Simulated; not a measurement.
Formation energy of AcMn₃ (AuCu3-type structure)

The computed numbers are results of PBEsol, scalar-relativistic (collinear spin) in a plane-wave PAW code at 600 eV, Γ-centred 8×8×8 mesh, 0.05 eV Gaussian smearing; PAW files: the program's generated set soft_2.

The structure was built from a prototype; whether the compound forms in it isn't claimed.

It takes space group Pm-3m (No. 221, cubic). The conventional cell has a = 4.152 Å, b = 4.152 Å, c = 4.152 Å, α = 90.00°, β = 90.00°, γ = 90.00°. Ac (site symmetry m-3m) has 12 Mn at 2.94 Å as nearest neighbours. Around Mn (site symmetry 4/mmm) lie 4 Ac at 2.94 Å and 8 Mn at 2.94 Å. (Neighbours are counted to 15 % beyond the shortest distance.)

The elements were computed in their standard states with the same datasets, cutoff and functional (metals past bismuth relaxed, though not below 94.5 % of their measured volumes, the rest of the way estimated from pressure and bulk modulus). The compound's run is ferromagnetic, with site spin moments Mn 3.15 μB. Total energies depend on the potentials used, so only differences within one code and one set of settings carry meaning.

Energy of the relaxed cell (4 atoms, smearing extrapolated to zero): -27461.751 eV. Elements, in eV/atom: Ac -15858.377, Mn -3868.826.

Q: What is the formation energy?

A: [-27461.751 − (1 × -15858.377 + 3 × -3868.826)] / 4 = 0.78 eV/atom, or 75 kJ per mole of atoms.

The value is for 0 K, without zero-point energy. A positive value means that this structure is unstable even against the elements at this level.

Spin–orbit coupling, which matters for such heavy elements, is left out. The run wasn't fully tested for a lower electronic state. Site moments are of spin, integrated over atomic spheres. Only parallel moments were tried, so the real magnetic order may be another.

Time and hardware: 5 of the runs behind this (inputs of 4 atoms) took 18 to 49 s of wall time each (median 20 s), on 4 threads (processor not recorded). Launch command: `dft run input.yaml --threads 4 --pin off --max-ram 4096MiB --backend cpu --events-out ev --progress --plain --runs-dir out`. The program was a development build.
